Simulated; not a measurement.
Relaxed-ion elastic tensor of SiRu in space group P2_13 (No. 198; Si on 4a, Ru on 4a) in GPa (Voigt order), DFT-PBEsol with PAW potentials; density 8.32 g/cm³, 12.89 Å³ per atom.

```json
[
 {"": "1", "1": "331", "2": "180", "3": "180", "4": "0.0", "5": "0.0", "6": "0.0"},
 {"": "2", "1": "180", "2": "331", "3": "180", "4": "0.0", "5": "0.0", "6": "0.0"},
 {"": "3", "1": "180", "2": "180", "3": "331", "4": "0.0", "5": "0.0", "6": "0.0"},
 {"": "4", "1": "0.0", "2": "0.0", "3": "0.0", "4": "144", "5": "0.0", "6": "0.0"},
 {"": "5", "1": "0.0", "2": "0.0", "3": "0.0", "4": "0.0", "5": "144", "6": "0.0"},
 {"": "6", "1": "0.0", "2": "0.0", "3": "0.0", "4": "0.0", "5": "0.0", "6": "144"}
]
```

### Question
Is the crystal mechanically stable?

### Answer
Yes: the smallest eigenvalue of C is 144 GPa.

### Question
Work out the Voigt, Reuss and Hill averages.

### Answer
K_V = 230, K_R = 230, K_H = 230; G_V = 117, G_R = 106, G_H = 111 GPa.

### Question
Give Young's modulus, Poisson's ratio, Pugh's ratio and the universal anisotropy index.

### Answer
E = 9KG/(3K + G) = 288 GPa; ν = 0.29; K/G = 2.06 (ductile by the Pugh limit of 1.75); A_U = 5G_V/G_R + K_V/K_R − 6 = 0.52.

### Question
Estimate the sound speeds and the Debye temperature.

### Answer
v_l = √((K + 4G/3)/ρ) = 6750 m/s, v_t = √(G/ρ) = 3660 m/s, mean 4090 m/s; Θ = (h/k)(3n/4πV)^(1/3) v_m = 519 K.

### Question
Give the Zener ratio and Young's modulus along [100], [110] and [111].

### Answer
A = 2C44/(C11 − C12) = 1.91; 1/E = S11 − 2(S11 − S12 − S44/2)Γ with Γ = 0, 1/4, 1/3 gives 205, 302, 358 GPa.

The PBEsol relaxation kept the symmetry of its start; phonons on a q-mesh show no instability. The run is not spin-polarised.

Potentials: the earlier of the program's two PAW sets. The files were generated under PBE; for other functionals the program regenerates the frozen cores, and for LDA and PBEsol the local potential too.
